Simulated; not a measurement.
Free-standing sheets of MgF2, 1T MX2-type layer and HfS2, 1T layer are relaxed with PBE in a plane-wave PAW code. Aligned at the vacuum level, what band offsets and what type of junction result?

MgF2: VBM -9.73, CBM -2.31 eV; HfS2: VBM -6.41, CBM -5.10 eV. Valence offset 3.33 eV (HfS2 higher), conduction offset 2.79 eV (HfS2 lower): type I (straddling).

Mismatch of the primitive lattice constants: 3.112 against 3.651 Å, 14.8 %.

Natural alignment of Kohn–Sham levels: no interface dipole, strain or quasiparticle shift.

All cells were relaxed under the symmetry of their starts (and spin orders); stability against distortions was not tested throughout. Rows with no word on spin ran without spin polarisation. Scalar-relativistic: spin–orbit coupling is off unless named, which matters more the heavier the elements. Constructed layers (a layer type filled with these elements): MgF2, 1T MX2-type layer.

Potentials: the later of the program's two PAW sets.

Edges and masses are those of Kohn–Sham bands, whose gap is no quasiparticle gap.
